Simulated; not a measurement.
NiO:
```yaml
crystal:
  lattice:
    - [1.47747, 0.85302, 4.81194]
    - [-1.47747, 0.85302, 4.81194]
    - [0.00000, -1.70604, 4.81194]
  atoms:
    - { symbol: O, position: [0.25000, 0.25000, 0.25000] }
    - { symbol: Ni, position: [0.00000, 0.00000, 0.00000], spin: 1.7 }
    - { symbol: O, position: [0.75000, 0.75000, 0.75000] }
    - { symbol: Ni, position: [0.50000, 0.50000, 0.50000], spin: -1.7 }
```

Relaxed with HSE06. Special points in fractions of this cell's reciprocal vectors: Γ (0.000, 0.000, 0.000); T (0.500, 0.500, 0.500); H2 (0.812, 0.188, 0.500); H0 (0.500, -0.188, 0.188); L (0.500, 0.000, 0.000); S0 (0.344, -0.344, 0.000); S2 (0.656, 0.000, 0.344); F (0.500, 0.000, 0.500).

**Question.** List the band energies nearest the valence-band maximum at these points for the unnamed program at the HSE06 level (PAW).

**Answer.** In eV from the valence-band maximum; about four levels below and three above (degenerate sets whole), none deeper than 8.9 eV; points with the same levels are listed once.

```tsv
k	below	above
Γ ↑	-1.39 -1.00 -0.74 -0.74	4.51 5.49 5.49
T ↑	-1.33 -1.33 -1.17 0.00 0.00	5.23 5.23 7.26
H2 ↑	-1.21 -1.08 -0.73 -0.68	5.40 5.49 11.56
L ↑	-1.04 -1.01 -0.82 -0.55	5.34 5.42 10.64
S0 ↑	-1.16 -1.15 -0.80 -0.67	5.40 5.49 11.71
F ↑	-1.49 -0.88 -0.57 -0.42	5.68 5.90 8.43
```

Space group Fm-3m (rock salt). The cell was relaxed with HSE06 under the symmetry of its start, as lowered by the spin order. Magnetic state: antiferromagnetic, chosen from 3 collinear starts compared on coarse meshes with r²SCAN (ties went to the first, and starts can fall back to one state), not a proven ground state. Textbook magnetic order: antiferromagnetic. Other orbital occupations within this spin state were not tried. The hybrid was solved on a coarse mesh, the path and, where they were found, the r²SCAN edge points; its band edges are the extreme levels among these. Point labels and valley counts follow the cell and symmetry of the run, lower than the named group.

Potentials: the later of the program's two PAW sets.
